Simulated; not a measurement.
A starting guess for W₂N:

```
CELL_PARAMETERS angstrom
      2.91315     0.00000     0.00000
     -1.45658     2.52286     0.00000
      0.00000     0.00000     4.69952
ATOMIC_POSITIONS crystal
  N  0.00000 0.00000 0.00000
  W  0.33333 0.66667 0.25200
  W  0.66667 0.33333 0.74800
```

Q: What pressure and largest force component does DFT-PBEsol with PAW potentials find here?

A: 24.4 GPa and 2.32 eV/Å.

Q: Cell and atoms are relaxed under the start's symmetry. What changes?

A: The volume grows by 4.4 % and the energy changes by -162 meV/atom; space group P-3m1. Structure at the end of this first relaxation, on a coarse k-mesh:
```
CELL_PARAMETERS angstrom
      2.80592     0.00000     0.00000
     -1.40296     2.43000     0.00000
      0.00000     0.00000     5.28622
ATOMIC_POSITIONS crystal
  N  0.00000 0.00000 0.00000
  W  0.33333 0.66667 0.26888
  W  0.66667 0.33333 0.73112
```

The cell is a constructed one: a structure type filled with these elements; neither database checked (COD, Materials Project) lists it. Its standing as an ambient phase is unchecked. The PBEsol relaxation kept the symmetry of its start; of distortions, only those at the zone centre were tested. No spin polarisation was allowed. Spin–orbit coupling is left out wherever it is not named.

Potentials: the earlier of the program's two PAW sets. The files were generated under PBE; for other functionals the program regenerates the frozen cores, and for LDA and PBEsol the local potential too.
